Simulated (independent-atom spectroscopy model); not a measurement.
LuSi₂Rh₂: X-ray fluorescence

Material: LuSi₂Rh₂, density 9.19 g/cm³ (from a cell in the Crystallography Open Database). Simulated primary fluorescence of a thick homogeneous sample (Sherman equation, xraylib cascade cross sections); no secondary enhancement or detector response. Only a fixed set of main lines is modelled (Kα, Kβ; from Sc Lℓ, Lη, Lα, Lβ1-4,6,15, Lγ1-3; from Gd Mα and Mβ, which are rough), and Siegbahn partners within 80 eV are merged at their weighted mean. Lines under 1 keV or 0.3 % are left out.

Input settings:

```yaml
task: "xrf"
elements: ["Lu", "Si", "Rh"]
counts: [1, 2, 2]
density: 9.19   # g/cm^3
photon_energy: 59.54   # keV
incidence_angle: 45   # deg
take_off_angle: 45   # deg
```

Conditions: 59.54 keV photons, incidence 45°, take-off 45° from the surface.

```csv
energy (keV),assignment,relative intensity,depth (μm)
7.650,"Lu Lα1,2",1.6,4.2
8.607,Lu Lβ4,0.58,5.7
8.709,Lu Lβ1,1.5,5.9
8.847,Lu Lβ3,0.81,6.1
9.048,"Lu Lβ2,15",0.43,6.5
20.074,Rh Kα2,51.9,22
20.216,Rh Kα1,100.0,22
22.715,"Rh Kβ1,3",35.1,29
23.172,Rh Kβ2,6.0,30
```

The depth is the 1/e sampling depth of each line in this geometry.

No peak is listed for Si: its lines are not excited, lie outside the range or fall under the cut.
